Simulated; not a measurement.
Is this Ta3TiGe8 stable against decomposition?

All numbers below come from an electronic-structure code, DFT PBE, scalar-relativistic, plane waves, PAW. All cells share a 420 eV cutoff and Γ-centred k meshes spaced at most about 0.3 Å⁻¹ (about 0.25 or finer for metals, 2π included). No spin polarisation.

Formation energies are uncorrected and refer to the elements' standard structures at the same level.

Temperature and zero-point effects are left out. For metals, differences of a few meV/atom aren't resolved. Spin–orbit coupling, which can matter for Ta, is left out.

The competitors are the elements and 11 reference phases of this chemical system (from databases or known types, among them Ta3Ge, Ta5Ge3, TaGe2, TaTi, TaTi3, Ti3Ge, Ti5Ge3, Ti5Ge4), relaxed at the same level; other known phases may be missing.

The candidate was reached from: Ti/Ta ordered on a cell of TiGe2.

```xyz
12
Lattice="2.5254 -4.4461 0.0000 2.5254 4.4461 0.0000 0.0000 0.0000 8.7719" Properties=species:S:1:pos:R:3 pbc="T T T"
Ti    0.0000    0.0000    0.0000
Ta    2.5254    0.0000    4.3860
Ta    1.2627    2.2230    2.1835
Ta    1.2627   -2.2230    6.5885
Ge    0.0000    0.0000    5.8001
Ge    2.5254    0.0000    1.3961
Ge    0.0000    0.0000    2.9718
Ge    2.5254    0.0000    7.3758
Ge    1.2627    2.2230    5.1782
Ge    1.2627   -2.2230    0.7438
Ge    1.2627    2.2230    8.0281
Ge    1.2627   -2.2230    3.5937
```

The lowest competing mixture at this composition:

| phase | space group | source | share of atoms | ΔE_f (eV/atom) |
| --- | --- | --- | --- | --- |
| TaGe2 | P6_222 (No. 180) | COD | 0.7500 | -0.222 |
| TiGe2 | Fddd (No. 70) | COD | 0.2500 | -0.424 |

Problem. What are the hull's energy here, the candidate's formation energy and its margin?

Solution. The hull lies at -0.273 eV/atom, the weighted sum of the last column. The candidate has -0.245 eV/atom, which is 28 meV/atom above it. The candidate matches no cell in the subsets of the Crystallography Open Database and the Materials Project at hand. Such a margin is small enough for a metastable phase. Whether it is a true minimum wasn't tested by phonons. It holds Ge–Ge nets (shortest 2.63 Å).
